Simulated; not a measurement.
Rb2S (anti-fluorite)

```xyz
3
Lattice="0.0000 3.8368 3.8368 3.8368 0.0000 3.8368 3.8368 3.8368 0.0000" Properties=species:S:1:pos:R:3 pbc="T T T"
Rb     5.7552     5.7552     5.7552
Rb     1.9184     1.9184     1.9184
S      0.0000     0.0000     0.0000
```

The slice is a {100} plane (indices of the conventional cell) through the point (0.000, 0.000, 0.000) (fractional), spanned by u = [100] and v = [0 1 -1] in vectors of this cell: u (5.43 Å) and v (5.43 Å, at 90° to u). It covers one period; positions are fractions (u, v).

These are PBEsol (plane waves to 420 eV, PAW, scalar-relativistic) values and carry that method's errors. k mesh 8×8×8. Inside the PAW spheres the values are not all-electron values, and peaks at nuclei hang on which shells count as valence. Rb2S was relaxed with its symmetry unable to fall.

Sketch the electron localisation function (ELF) on this plane as a map.


```
|xxx99998631000000013689999xx|
|xx8999986310000000136899998x|
|8999999753100000001357999999|
|9999998753100000001357899999|
|9999988752100000001257889999|
|9999887642100000001246788999|
|8887776532000000000235677788|
|6665554321000000000123455566|
|3333322211000000000112223333|
|1111111000000000000000111111|
|0000000000000000000000000000|
|0000000000000000000000000000|
|0000000000000000000000000000|
|0000000000000000000000000000|
|0000000000000000000000000000|
|0000000000000000000000000000|
|0000000000000000000000000000|
|1111111000000000000000111111|
|3333322211000000000112223333|
|6665554321000000000123455566|
|8887776532000000000235677788|
|9999887642100000001246788999|
|9999988752100000001257889999|
|9999998753100000001357899999|
|8999999753100000001357999999|
|xx8999986310000000136899998x|
|xxx99998631000000013689999xx|
|xxx89998631000000013689998xx|
```
Scale: ten equal steps from 0.00 (start of '0') to 0.87 (end of '9'), in the order '0123456789'. Values: electron localisation function (ELF). The map has 28 points along u (one character each, u = 0 at the left) and 28 along v (v = 0 in the bottom row). Points within 0.5 Å of a nucleus are blanked (x), as the pseudised field means little there.
